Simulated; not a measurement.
Crystals of one structure type (MoSi2 or CaC2 type), relaxed and computed with plane-wave PAW PBE.

```csv
crystal,a (Å),V (Å³/atom),B₀ by P(V) fit (GPa),ΔH_f (eV/atom),spin order and moments (μB)
VGe2,3.282,14.87,130,-0.13,moments vanished
FeGe2,3.293,14.69,105,0.15,ferromagnetic; net 0.64 per atom; largest site about 2.0
NiGe2,3.400,15.30,99.8,0.14,moments vanished
YGe2,3.564,21.25,68.7,-0.40,not spin-polarised
Ge2Pd,3.519,17.20,98.5,-0.07,not spin-polarised
TaGe2,…,…,…,…,not spin-polarised
Ge2Pt,3.635,17.59,106,0.02,not spin-polarised
```

Problem. Some entries are withheld; supply them.

Solution. 
- TaGe2, a (Å): 3.399
- TaGe2, V (Å³/atom): 16.46
- TaGe2, B₀ by P(V) fit (GPa): 147
- TaGe2, ΔH_f (eV/atom): -0.18

Spin orders computed, not proven ground states: FeGe2, MoSi2 or CaC2 type ferromagnetic. Constructed cells (a structure type filled with these elements, in neither database checked): VGe2, MoSi2 or CaC2 type; FeGe2, MoSi2 or CaC2 type; NiGe2, MoSi2 or CaC2 type; YGe2, MoSi2 or CaC2 type; Ge2Pd, MoSi2 or CaC2 type; TaGe2, MoSi2 or CaC2 type; Ge2Pt, MoSi2 or CaC2 type. Began spin-polarised and lost the moments: VGe2, MoSi2 or CaC2 type; NiGe2, MoSi2 or CaC2 type. All cells were relaxed under the symmetry of their starts (and spin orders); stability against distortions was not tested throughout. Rows with no word on spin ran without spin polarisation. Scalar-relativistic: spin–orbit coupling is off unless named, which matters more the heavier the elements.

Potentials: the later of the program's two PAW sets.

Formation energies count from the lowest solids of the elements computed at the same level, not from gases.
